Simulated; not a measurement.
EuRh₂:
```xyz
6
Lattice="0.0000 3.7936 3.7936 3.7936 0.0000 3.7936 3.7936 3.7936 0.0000" Properties=species:S:1:pos:R:3 pbc="T T T"
Eu     5.6904     5.6904     5.6904
Eu     3.7936     3.7936     3.7936
Rh     0.9484     2.8452     2.8452
Rh     2.8452     2.8452     0.9484
Rh     2.8452     0.9484     2.8452
Rh     0.9484     0.9484     0.9484
```
The run started spin-polarised and ended ferromagnetic, with a total moment of 12.64 μB per cell.

Relaxed with r²SCAN. Special points in fractions of this cell's reciprocal vectors: Γ (0.000, 0.000, 0.000); X (0.500, 0.000, 0.500); U (0.625, 0.250, 0.625); K (0.375, 0.375, 0.750); L (0.500, 0.500, 0.500); W (0.500, 0.250, 0.750).

List the band energies nearest the Fermi level at these points for plane-wave PAW r²SCAN.

In eV from the Fermi level; about four levels below and three above (degenerate sets whole), none deeper than 8.9 eV; points with the same levels are listed once.

| k | below | above |
|---|---|---|
| Γ ↑ | -0.05 -0.05 -0.05 -0.03 -0.03 | 1.15 1.15 1.15 |
| X ↑ | -0.22 -0.22 -0.09 -0.09 | 1.36 1.36 3.16 3.16 |
| U ↑ | -0.21 -0.16 -0.14 -0.07 | 0.05 0.27 1.13 |
| L ↑ | -0.23 -0.23 -0.23 0.00 | 0.11 0.11 1.71 |
| W ↑ | -0.21 -0.21 -0.15 -0.15 | 0.33 0.33 1.45 1.45 |
| Γ ↓ | -0.86 -0.86 -0.86 -0.76 -0.76 | 0.77 0.77 1.38 1.38 1.38 |
| X ↓ | -0.69 -0.69 -0.69 -0.69 | 1.86 1.86 3.61 3.61 |
| U ↓ | -0.99 -0.91 -0.54 -0.11 | 1.23 2.42 3.26 |
| L ↓ | -0.86 -0.86 -0.52 -0.52 | 1.38 2.38 2.50 2.50 |
| W ↓ | -1.03 -1.03 -0.14 -0.14 | 1.65 1.65 3.60 3.60 |

Space group Fd-3m (cubic Laves (MgCu2 type)). The workflow started from a Materials Project entry (that database holds measured and hypothetical structures alike); the Crystallography Open Database files this formula in space group No. 227, but the cells were not matched. Whether it is the stable phase at ambient conditions was not checked. The cell was relaxed with r²SCAN under the symmetry of its start; its stability against distortions is not shown here. Magnetic state: ferromagnetic, chosen from 2 collinear starts compared on coarse meshes (ties went to the first, and starts can fall back to one state), not a proven ground state. The 4f shell is in the valence, and the state reached may lie above the lowest one. Other orbital occupations within this spin state were not tried. No Hubbard U is applied, so the position of the Eu 4f levels relative to the Fermi level is uncertain. Spin–orbit coupling is left out wherever it is not named.

Potentials: the later of the program's two PAW sets.
